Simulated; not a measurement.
What settings do to one calculation: B started on a Zr site in cubic perovskite BaZrO3, 40 atoms, charge 0

unnamed code (PAW, plane waves), atoms fixed. The base input:

```yaml
crystal:
  lattice:
    - [8.361961, 0.000000, 0.000000]
    - [0.000000, 8.361961, 0.000000]
    - [0.000000, 0.000000, 8.361961]
  atoms:
    - { symbol: Ba, position: [0.014253, 0.989495, 0.013143] }
    - { symbol: Ba, position: [0.032272, 0.999245, 0.490648] }
    - { symbol: Ba, position: [0.977176, 0.503240, 0.002069] }
    - { symbol: Ba, position: [0.010847, 0.506298, 0.499796] }
    - { symbol: Ba, position: [0.499429, 0.006639, 0.028439] }
    - { symbol: Ba, position: [0.490582, 0.982655, 0.498325] }
    - { symbol: Ba, position: [0.500466, 0.496036, 0.007575] }
    - { symbol: Ba, position: [0.501884, 0.487326, 0.487714] }
    - { symbol: B, position: [0.252183, 0.258830, 0.241321], spin: 0.143 }
    - { symbol: Zr, position: [0.245610, 0.252137, 0.763318] }
    - { symbol: Zr, position: [0.258513, 0.744264, 0.240636] }
    - { symbol: Zr, position: [0.241522, 0.734791, 0.746362] }
    - { symbol: Zr, position: [0.733949, 0.271975, 0.254780] }
    - { symbol: Zr, position: [0.728483, 0.240689, 0.741035] }
    - { symbol: Zr, position: [0.751111, 0.748830, 0.261741] }
    - { symbol: Zr, position: [0.758019, 0.742289, 0.750780] }
    - { symbol: O, position: [0.242259, 0.236274, 0.003371], spin: 0.143 }
    - { symbol: O, position: [0.242314, 0.263729, 0.484624], spin: 0.143 }
    - { symbol: O, position: [0.262577, 0.742486, 0.993630] }
    - { symbol: O, position: [0.263075, 0.754038, 0.483932] }
    - { symbol: O, position: [0.750274, 0.258023, 0.977245] }
    - { symbol: O, position: [0.757829, 0.258087, 0.481292] }
    - { symbol: O, position: [0.736175, 0.742383, 0.996268] }
    - { symbol: O, position: [0.746886, 0.743804, 0.503184] }
    - { symbol: O, position: [0.001926, 0.247482, 0.257297], spin: 0.143 }
    - { symbol: O, position: [0.010322, 0.254283, 0.745329] }
    - { symbol: O, position: [0.008920, 0.753337, 0.239346] }
    - { symbol: O, position: [0.003473, 0.749460, 0.743748] }
    - { symbol: O, position: [0.496061, 0.238905, 0.257403], spin: 0.143 }
    - { symbol: O, position: [0.498837, 0.247963, 0.752346] }
    - { symbol: O, position: [0.490696, 0.752361, 0.251831] }
    - { symbol: O, position: [0.528634, 0.745135, 0.744291] }
    - { symbol: O, position: [0.247405, 0.986412, 0.268611], spin: 0.143 }
    - { symbol: O, position: [0.241390, 0.986258, 0.736783] }
    - { symbol: O, position: [0.243828, 0.498876, 0.271879], spin: 0.143 }
    - { symbol: O, position: [0.241233, 0.521180, 0.729095] }
    - { symbol: O, position: [0.739637, 0.999533, 0.226714] }
    - { symbol: O, position: [0.766691, 0.004652, 0.773580] }
    - { symbol: O, position: [0.767602, 0.507277, 0.262385] }
    - { symbol: O, position: [0.738639, 0.491426, 0.745349] }
  symmetry: { detect: false }
kpoints:
  mp_grid: { grid: [1, 1, 1], shift: [0.25, 0.25, 0.25] }
hamiltonian:
  xc: pbesol
magnetization:
  spin_polarized: true
scf:
  occupations: { method: fermi_dirac, width: 0.01 }
output:
  forces: true
  eigenvalues: true
  stress: true
  populations: true
  eigenstates: { kpoints: [[0.25, 0.25, 0.25]], e_range: [-6.0, 6.0], localisation: true }
```

Command:

```sh
dft run in.yaml --threads 2 --pin off --max-ram 19000MiB --runs-dir r --events-out ev --progress --plain
```

It converged in 21 iterations and 2.3 min of wall time on 2 threads of an EPYC 7R13 processor, on a host shared with other runs; peak host memory 1.7 GiB; largest force component 7.00 eV/Å, pressure -0.49 GPa. The cutoff was the default, 420 eV. The base isn't a converged reference: it has few k points, and its atoms are unrelaxed. Each run below changes the keys shown and caps the iterations.

```csv
run,changed,ending,iterations,free energy less the base (meV per atom),rms change of forces (eV/Å),change of pressure (GPa),"wall time (s, shared host)"
1,"ecutwfc 240 eV, mixing beta 0.01, occupations fixed, max_iter 80",refused,–,–,–,–,–
2,"ecutwfc 350 eV, mixing algorithm msr1, max_iter 80",converged,21,55.6,0.020,0.07,69 CPU
3,"mixing beta 1.5, max_iter 100",refused,–,–,–,–,–
4,"ecutwfc 400 eV, max_iter 90, k points a 2×2×2 mesh centred on Γ",converged,21,5.2,0.099,-0.04,19 GPU
5,"max_iter 90, k points the single k point (½, ½, ½)",converged,21,-32.3,0.384,0.03,29 CPU
6,"max_iter 70, total_charge -1",converged,14,other zero,0.359,-1.92,35 CPU
```

«Other zero»: another functional, charge or dispersion term moves the zero of energy, so the difference says nothing of accuracy.

Problem. Which changes leave the result alone, and which of the same physical model moves the forces most?

Solution. None leaves the forces within 0.002 eV/Å. Run 5 (max_iter 90, k points the single k point (½, ½, ½)) moves them most among the runs with the same functional, charge and dispersion term, by 0.384 eV/Å.

Problem. Why did some runs give no result?

Solution. - run 1: inconsistent input (scf.occupations.method, magnetization): a σ = 0 step fill (method: fixed, or a smearing width below the step floor) cannot realise an odd electron count (311) without a locked total moment — the per-k integer fill puts the same N_el/2 …
- run 3: invalid value for `scf.mixing.beta`: must be finite and in (0, 1]; got 1.5
